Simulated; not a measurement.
VO₂:
```
CELL_PARAMETERS angstrom
      4.53997     0.00000     0.00000
      0.00000     4.53997     0.00000
      0.00000     0.00000     2.82981
ATOMIC_POSITIONS crystal
  V  0.00000 0.00000 0.00000
  V  0.50000 0.50000 0.50000
  O  0.30020 0.30020 0.00000
  O  0.80020 0.19980 0.50000
  O  0.19980 0.80020 0.50000
  O  0.69980 0.69980 0.00000
```
Starting moments (μB, in the order of the atoms V V O O O O): 1.2 1.2 -0.1 -0.1 -0.1 -0.1.

Relaxed with r²SCAN.

Q: Map the electron localisation function on the plane through (0.000, 0.000, 0.000) spanned by u = [0, 0, 1] and v = [1, 1, 0] in lattice vectors, from the unnamed program at the r²SCAN level (PAW).

A: x is the fraction of u, y of v (the angle between them is 90°; rows are the nearest grid lines); atoms in the plane: V at (0.00, 0.00), V at (0.50, 0.50), O at (0.00, 0.30), O at (0.00, 0.70).
```
|#%@%=.  .  .=%@%#|
|%@@%=   .   =%@@%|
|##*=.       .=*##|
|::..         ..::|
|@%%*=:     :=*%%@|
|@@@@#+.   .+#@@@@|
|#%@@@#-   -#@@@%#|
|:=%@@#-   -#@@%=:|
|*#@@%=.   .=%@@#*|
|@@%=.:+#%#+:.=%@@|
|#*-.:+%@@@%+:.-*#|
|::  -#@%%%@#-  ::|
|::  -#@%%%@#-  ::|
|#*-.:+%@@@%+:.-*#|
|@@%=.:+#%#+:.=%@@|
|*#@@%=.   .=%@@#*|
|:=%@@#-   -#@@%=:|
|#%@@@#-   -#@@@%#|
|@@@@#+.   .+#@@@@|
|@%%*=:     :=*%%@|
|::..         ..::|
|##*=.       .=*##|
|%@@%=   .   =%@@%|
|#%@%=.  .  .=%@%#|
```
Scale: ten equal steps from 0.026 (start of ' ') to 0.827 (end of '@'), in the order ' .:-=+*#%@'; x runs from 0.000 to 1.00, y from 0.000 (bottom) to 1.00 (top).

The density is the valence pseudo-density with augmentation charge, so density and ELF within about 1 Å of a nucleus are not all-electron values.

Space group P4_2/mnm (rutile). This is a known high-temperature phase of the composition, computed here at zero pressure and temperature. Symmetry was held in the r²SCAN relaxation; its stability against distortions is not shown here. The final state is ferromagnetic, chosen from 5 collinear starts compared on coarse meshes (ties went to the first, and starts can fall back to one state), not a proven ground state. Other orbital occupations within this spin state were not tried. No Hubbard U is applied.

Potentials: the later of the program's two PAW sets.
